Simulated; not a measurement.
CeNi$_{5}$ in space group P6/mmm (No. 191; Ce on 1a, Ni on 3g, Ni on 2c), r²SCAN in a plane-wave PAW code, all energies at zero smearing, with the estimated change up to a 700 eV cutoff added, with one set of potentials and settings (totals compare only within such a set). Cell of 6 atoms (1 Ce, 5 Ni): -35817.958 eV.

```json
[
 {"element": "Ce", "reference phase": "Fm-3m, 1 atoms in the cell, without spin polarisation", "E (eV/atom)": "-6589.7028"},
 {"element": "Ni", "reference phase": "Fm-3m, 1 atoms in the cell, spin-polarised", "E (eV/atom)": "-5845.2912"}
]
```

Formation energy per atom, worked out: (-35817.958 − 1×(-6589.7028) − 5×(-5845.2912))/6 = -0.300 eV/atom (-29 kJ per mol of atoms), at 0 K, without zero-point energy or fitted corrections.

The first step of the workflow began from a Materials Project structure, measured or hypothetical; the Crystallography Open Database files this formula in space group No. 191, but the cells were not matched. Whether it is the stable phase at ambient conditions was not checked. The cell was relaxed with r²SCAN under the symmetry of its start, as lowered by the spin order; whether a distortion lowers the energy is not shown. The final state is ferrimagnetic, chosen from 2 collinear starts compared on coarse meshes (ties went to the first, and starts can fall back to one state), not a proven ground state; real CeNi$_{5}$ is a paramagnet without magnetic order. Ce carries a moment in this compound run but none in its reference, so if a magnetic state of fcc Ce lies lower at this level, the formation energy above is too negative. The 4f shell is in the valence, and the state reached may lie above the lowest one. Other orbital occupations within this spin state were not tried. No Hubbard U is applied. The references are the lowest solids computed at this level, not always the standard phases. Spin–orbit coupling is left out wherever it is not named.

Potentials: the later of the program's two PAW sets.
